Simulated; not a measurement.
SnGe (CsCl type, Pm-3m), PBEsol (plane waves, PAW), all energies at zero smearing, with the estimated change up to a 700 eV cutoff added, with one set of potentials and settings (totals compare only within such a set). Cell of 2 atoms (1 Sn, 1 Ge): -10203.012 eV.

| element | reference phase | E (eV/atom) |
|---|---|---|
| Sn | I4_1/amd, 2 atoms in the cell | -5949.8528 |
| Ge | Fd-3m, 2 atoms in the cell | -4253.5039 |

Formation energy per atom, worked out: (-10203.012 − 1×(-5949.8528) − 1×(-4253.5039))/2 = 0.172 eV/atom (17 kJ per mol of atoms), at 0 K, without zero-point energy or fitted corrections.

A made-up cell: these elements were put on the sites of a structure type; neither database checked (COD, Materials Project) lists it. Whether it is the stable phase at ambient conditions was not checked. The cell was relaxed with PBEsol under the symmetry of its start. At this level the phase is mechanically unstable. The references are the lowest solids computed at this level, not always the standard phases. Scalar-relativistic: spin–orbit coupling is off unless named, which matters more the heavier the elements.

Potentials: the earlier of the program's two PAW sets. The files were generated under PBE; for other functionals the program regenerates the frozen cores, and for LDA and PBEsol the local potential too.
